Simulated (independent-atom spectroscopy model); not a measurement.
**X-ray reflectivity of ZrN / InP / ZrO₂ / Nb / GaN**

Simulated: specular X-ray reflectivity by Parratt recursion with Névot-Croce roughness and Henke factors; no beam divergence or background; θ is the grazing angle of incidence, not 2θ. Photon energy 10000 eV; layers from the top.

```tsv
layer	density (g/cm³)	thickness (nm)	roughness of its top (nm)
ZrN	6.53	5.82	1
InP	4.5	4.06	0.91
ZrO₂	5.55	11.5	0.75
Nb	7.81	33.9	0.29
GaN	6.15	substrate	0.82
```

```tsv
θ (°)	log₁₀ R
0.06	-0.01
0.07	-0.01
0.08	-0.01
0.09	-0.01
0.1	-0.01
0.11	-0.01
0.12	-0.02
0.13	-0.02
0.14	-0.02
0.15	-0.02
0.16	-0.02
0.17	-0.03
0.18	-0.03
0.19	-0.03
0.2	-0.04
0.21	-0.04
0.22	-0.05
0.23	-0.06
0.24	-0.08
0.25	-0.10
0.26	-0.16
0.27	-0.32
0.28	-1.16
0.29	-0.56
0.3	-0.30
0.31	-0.41
0.32	-0.80
0.33	-0.86
0.34	-1.24
0.35	-1.85
0.36	-1.35
0.37	-1.30
0.38	-1.43
0.39	-1.31
0.4	-1.13
0.41	-1.10
0.42	-1.22
0.43	-1.41
0.44	-1.49
0.45	-1.49
0.46	-1.54
0.47	-1.75
0.48	-2.16
0.49	-2.54
0.5	-2.41
0.51	-2.30
0.52	-2.41
0.53	-2.67
0.54	-2.68
0.55	-2.43
0.56	-2.30
0.57	-2.33
0.58	-2.52
0.59	-2.87
0.6	-3.26
0.61	-3.33
0.62	-3.34
0.63	-3.61
0.64	-4.07
0.65	-3.59
```

The reflectivity stays below one half from 0.31° on. Away from its ends the grid shows 6 minima deeper than 0.02 in log₁₀ R, and log₁₀ R is -3.6 at 0.65°.
